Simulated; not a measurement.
Input:

Input:
```yaml
crystal:
  lattice:
    - [-1.2892044956, 1.569382642, 3.3341972209]
    - [1.2892044956, -1.569382642, 3.3341972209]
    - [1.2892044956, 1.569382642, -3.3341972209]
  atoms:
    - { symbol: Br, position: [0.0, 0.0, 0.0] }
kpoints:
  mp_grid: { grid: [20, 20, 20] }
  band_path:
    path:
      - [[0.0, 0.0, 0.0], [0.5, 0.5, -0.5], [0.2873767091, 0.7126232909, -0.2873767091]]  # Γ-X-F_2
      - [[-0.2873767091, 0.2873767091, 0.2873767091], [0.0, 0.0, 0.0], [0.3053879292, -0.3053879292, 0.3053879292]]  # Σ_0-Γ-Y_0
      - [[0.6946120708, 0.3053879292, -0.3053879292], [0.5, 0.5, -0.5]]  # U_0-X
      - [[0.0, 0.0, 0.0], [0.0, 0.5, 0.0], [0.25, 0.25, 0.25], [0.5, 0.0, 0.0], [0.0, 0.0, 0.0], [0.0, 0.0, 0.5], [0.25, 0.25, 0.25]]  # Γ-R-W-S-Γ-T-W
    npoints: 10
basis: { xc_grid: 2 }
hamiltonian:
  xc: lda
  pseudopotentials: { kind: paw }
scf:
  n_extra_bands: 8
  convergence: { dr2_threshold: 0.0000000001 }
  occupations: { method: gaussian, width: 0.05 }
checkpoint: { write: metal.run }
output:
  forces: true
  stress: true
  eigenvalues: true
  cutoff_correction: 700 eV
  dos:
    e_range: [-15.0, 12.0]
    de: 0.05
    nscf_kmesh: { grid: [31, 31, 31] }
    projected: { site_lists: { cell: [Br] } }
```

Output (shortened):

```
Pseudopotential: Br, paw, valence charge 7
Functional definition: SPW92
Crystal: 1 atoms, lattice volume = 26.984 Å³
Basis set: ecut = 420 eV, 531 PW (Γ), exchange–correlation on 54×54×54 points (8 copies of the dense FFT grid, shifted against one another)
Bands: 12, of which v1, the nominal top of the filled ones, is band 4 counted from 1 (3 counted from 0)
Symmetry: 8 space group operations
Space group: Immm (ITA 71), of the structure as read, at distance tolerance 3.0e-5 Å
k-points: 1166 of 8000
SCF iter   1: F=—  HF=-2693.763588 eV  |F-HF|=—  |Δ(HF+E_count)|=         —  Δρ=4.84e-3  dr2=3.20e-3  ethr=1.77e-3  ⟨swp⟩=8.0  Hψ=103833  notcnv=0  defer=2
preconditioner: auto → none
SCF iter   2: F=—  HF=-2693.763117 eV  |F-HF|=—  |Δ(HF+E_count)|=   4.70e-4  Δρ=2.87e-3  dr2=1.24e-3  ethr=4.57e-5  ⟨swp⟩=1.9  Hψ=25499  notcnv=0  defer=1541
SCF iter   3: F=—  HF=-2693.762853 eV  |F-HF|=—  |Δ(HF+E_count)|=   2.65e-4  Δρ=4.81e-4  dr2=4.96e-5  ethr=1.77e-5  ⟨swp⟩=2.0  Hψ=14483  notcnv=0  defer=1541
SCF iter   4: F=—  HF=-2693.762832 eV  |F-HF|=—  |Δ(HF+E_count)|=   2.08e-5  Δρ=1.40e-4  dr2=4.00e-6  ethr=7.08e-7  ⟨swp⟩=2.3  Hψ=14746  notcnv=0  defer=1541
SCF iter   5: F=—  HF=-2693.762831 eV  |F-HF|=—  |Δ(HF+E_count)|=   7.81e-7  Δρ=5.24e-5  dr2=6.60e-7  ethr=5.72e-8  ⟨swp⟩=2.4  Hψ=14652  notcnv=0  defer=1541
SCF iter   6: F=—  HF=-2693.762831 eV  |F-HF|=—  |Δ(HF+E_count)|=   3.40e-7  Δρ=2.11e-5  dr2=1.06e-7  ethr=9.43e-9  ⟨swp⟩=2.0  Hψ=13479  notcnv=0  defer=1541
SCF iter   7: F=—  HF=-2693.762831 eV  |F-HF|=—  |Δ(HF+E_count)|=   5.10e-8  Δρ=1.90e-6  dr2=9.98e-10  ethr=1.51e-9  ⟨swp⟩=2.2  Hψ=14440  notcnv=0  defer=1541
SCF iter   8: F=-2693.762831 eV  HF=-2693.762831 eV  |F-HF|=6.37e-12  |Δ(HF+E_count)|=  5.85e-10  Δρ=2.34e-7  dr2=1.35e-11  ethr=1.43e-12  ⟨swp⟩=9.8  Hψ=70004  notcnv=0
SCF 1 converged in 8 iterations: F = -2693.762831 eV  dr2 = 1.35e-11
NSCF: frozen V_eff on 114 k-points
NSCF: frozen V_eff on 4096 k-points
SCF converged after 8 iterations
Free energy (F): -2693.762831 eV
Harris-Foulkes:  -2693.762831 eV  (|F-HF|=6.37e-12)
Internal energy: -2693.762535 eV  (E = F + TS)
E sigma→0 (E₀):  -2693.762683 eV
Entropy (-TS):   -0.000295 eV (-0.295 meV/atom)
Estimated correction to a cutoff of 700 eV: -0.001598 eV
Fermi energy:    3.673279 eV
--- Per-component energies (eV) ---
  E_band       = -15.490802
  E_kinetic    = 132.487855
  E_local      = -192.142234  (includes V_loc(G=0)·N_el)
  E_nonlocal   = 71.847852
  E_hartree    = 44.134621
  E_xc         = -259.935499
  E_vxc        = -103.353930  (∫ρ·V_xc dr)
  E_paw        = -2161.149661  (= ΣΔE_a)
  E_vpaw       = -12.599583  (= ΣTr[D̂ρ^β])
  E_aug_tail   =  0.000000  (compensation charges beyond the density's cutoff)
  E_ewald      = -329.211980
  E_core_change = 0.206511  (= ΣΔE_core)
  E_smearing   = -0.000295  (= −TS)
  E_closure    = 0.000000  (closes the sum)
  Σ components = -2693.762831   (vs F -2693.762831, Δ=0.00e0)
  [band-id]    e_kinetic+e_local+e_nonlocal+2·e_hartree+e_vxc+e_vpaw+e_augmentation_tail = -15.490799   (vs E_band -15.490802, Δ=2.62e-6)
--- Forces (eV/Å), atoms counted from 1 ---
  atom   1  Br     0.00000000     0.00000000     0.00000000
  max |Σ_I F_I| component: 0.0 eV/Å
--- Stress (GPa, compression-positive) ---
       -0.002285       0.000000       0.000000
        0.000000      -0.003150       0.000000
        0.000000       0.000000      -0.000194
  P = ⅓ Tr σ = -0.0019 GPa (-0.019 kbar)
--- Band table (eV; the first three rows and the last of 1166) ---
  k-point 0: bands = ["-12.6083", "2.0217", "3.2964", "7.3187", "9.2044", "13.1815", "16.4249", "16.8586", "18.9751", "22.9962", "24.4155", "27.5722"]
  k-point 1: bands = ["-12.5444", "2.0614", "3.1573", "6.9020", "9.3739", "13.4158", "16.3237", "16.9471", "19.6774", "21.6109", "26.0231", "26.1981"]
  k-point 2: bands = ["-12.3548", "2.1765", "2.8059", "5.8771", "9.8182", "14.0950", "15.4836", "18.2796", "19.6169", "21.3646", "23.8461", "28.3346"]
  k-point 1165: bands = ["-12.2199", "-0.8846", "2.9320", "7.1010", "11.2328", "15.5157", "16.6194", "21.7310", "23.1209", "24.2863", "26.5987", "28.0447"]
```

Cost: about 110 core-seconds (a rough figure) on shared cores.

The first step of the workflow began from a Materials Project structure, measured or hypothetical; the Crystallography Open Database copy checked does not list it. It is not the usual solid phase (space group No. 64). The cell was relaxed with LDA under the symmetry of its start; its stability against distortions is not shown here. The substance is a gas or liquid at ambient conditions. With an odd number of electrons in the cell and no spin polarisation, the count alone makes it a metal. Scalar-relativistic: spin–orbit coupling is off unless named, which matters more the heavier the elements.

Potentials: the later of the program's two PAW sets.

The program is a plane-wave DFT code.
